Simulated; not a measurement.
P$_{2}$Ru in space group Pnnm (No. 58; P on 4g, Ru on 2a) under volume change, the unnamed program at the PBEsol level (PAW), shape and atoms relaxed at each volume.

```tsv
V (Å³/atom)	E − E(relaxed) (meV/atom)	P (GPa)
12.998	87.8	23.88
13.427	36.8	14.56
13.855	8.7	6.68
14.284	0.0	0.00
14.712	7.8	-5.66
15.141	29.5	-10.42
15.570	62.9	-14.45
```

Q: What does a third-order Birch–Murnaghan fit give for V₀, B₀ and B′?

A: V₀ = 14.28 Å³/atom, B₀ = 204 GPa, B′ = 4.6.

The first step of the workflow began from a Materials Project structure, measured or hypothetical; the Crystallography Open Database files this formula in space group No. 58, but the cells were not matched. Whether it is the stable phase at ambient conditions was not checked. Symmetry was held in the PBEsol relaxation; its stability against distortions is not shown here. The run is not spin-polarised.

Potentials: the later of the program's two PAW sets.
